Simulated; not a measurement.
Consider the following.

Starting cell, SrPt₃P (space group P4/nmm):

```
SrPt3P
1.0
    5.87880     0.00000     0.00000
    0.00000     5.87880     0.00000
    0.00000     0.00000     5.44575
Pt Sr P
6 2 2
Direct
  0.00000   0.50000   0.13696
  0.50000   0.00000   0.86304
  0.25000   0.25000   0.50000
  0.25000   0.75000   0.50000
  0.75000   0.75000   0.50000
  0.75000   0.25000   0.50000
  0.00000   0.00000   0.00000
  0.50000   0.50000   0.00000
  0.00000   0.50000   0.72331
  0.50000   0.00000   0.27669
```

The atoms are displaced by Q × the pattern below (from a DFPT mode at Γ, largest move 1; Q in Å), at fixed cell.

```tsv
atom	x	y	z
Pt1	0.000	0.000	-0.101
Pt2	0.000	0.000	0.101
P9	0.000	0.000	1.000
P10	0.000	0.000	-1.000
```

Atoms not listed stay in place.

Method: PBE (plane waves to 420 eV, PAW, scalar-relativistic). k mesh 8×8×9 (Γ-centred), Fermi-Dirac smearing 0.05 eV. Energies are smeared free energies. With partly filled bands, energies and forces of such displacements shift with the k mesh and the smearing. Spin-orbit coupling is left out, though Pt is heavy. SrPt3P is run without spin polarisation. SrPt3P is a known superconductor with this distorted antiperovskite structure; the cell here is the computed one, not a measured one. SrPt3P was relaxed with its symmetry unable to fall. The zero of ΔE is the undisplaced structure.

The scan covers Q from -0.280 to 0.280 Å in 13 points.

Task: Is the energy the same for displacements of ±0.280 Å, and if not, which side lies higher?

Result: Not even: the positive side lies higher at ±0.280 Å.

Task: Is this a single well or a double well?

Result: A single well with its minimum at or next to zero displacement.

Task: What is the energy change at Q = 0.280 Å?

Result: 2287 meV/cell.

Task: What harmonic wavenumber does the curvature at Q = 0 give?

Result: 413 cm⁻¹.

(A displaced cell: forces are minus the slopes of the energy, force constants its curvatures, and phonons follow from these.)
